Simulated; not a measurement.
KNdTe2:
```yaml
crystal:
  lattice:
    - [2.28218, 1.31762, 8.04133]
    - [-2.28218, 1.31762, 8.04133]
    - [0.00000, -2.63523, 8.04133]
  atoms:
    - { symbol: Nd, position: [0.00000, 0.00000, 0.00000], spin: 3.3 }
    - { symbol: Te, position: [0.26234, 0.26234, 0.26234], spin: -0.1 }
    - { symbol: Te, position: [0.73766, 0.73766, 0.73766], spin: -0.1 }
    - { symbol: K, position: [0.50000, 0.50000, 0.50000] }
```

Relaxed with PBEsol.

Task: Map the spin density (μB/Å³) on the plane through (0.000, 0.000, 0.000) spanned by u = [1, 0, 0] and v = [-1, 1, 1] in lattice vectors, from DFT-PBEsol with PAW potentials.

Result: x is the fraction of u, y of v (the angle between them is 51°; rows are the nearest grid lines); atoms in the plane: Nd at (0.00, 0.00), Te at (0.52, 0.26), Te at (0.48, 0.74), K at (0.00, 0.50).
```
|@%=.                                .=%@|
|-+=:                                  .-|
|....                                   .|
|                                        |
|                                        |
|                                        |
|                                        |
|                                        |
|                                        |
|                                        |
|                                        |
|                                        |
|                                        |
|                                        |
|                                        |
|                                        |
|                                        |
|                                        |
|                                        |
|                                        |
|                                        |
|.                                   ....|
|-.                                  :=+-|
|@%=.                                .=%@|
```
Scale: ten equal steps from -0.012 (start of ' ') to 5.79 (end of '@'), in the order ' .:-=+*#%@'; x runs from 0.000 to 1.00, y from 0.000 (bottom) to 1.00 (top).

The density is the valence pseudo-density with augmentation charge, so density and ELF within about 1 Å of a nucleus are not all-electron values.

Space group R-3m. The workflow started from an entry of the Crystallography Open Database (COD). Whether it is the stable phase at ambient conditions was not checked. The PBEsol relaxation kept the symmetry of its start; whether a distortion lowers the energy is not shown. The final state is ferromagnetic, the only order run, not a proven ground state. The cell computed holds one magnetic atom, so no antiferromagnetic order was within reach. Caveat: open 4f shells can settle in a state that is not the lowest. No Hubbard U is applied. Spin–orbit coupling is left out wherever it is not named.

Potentials: the later of the program's two PAW sets.
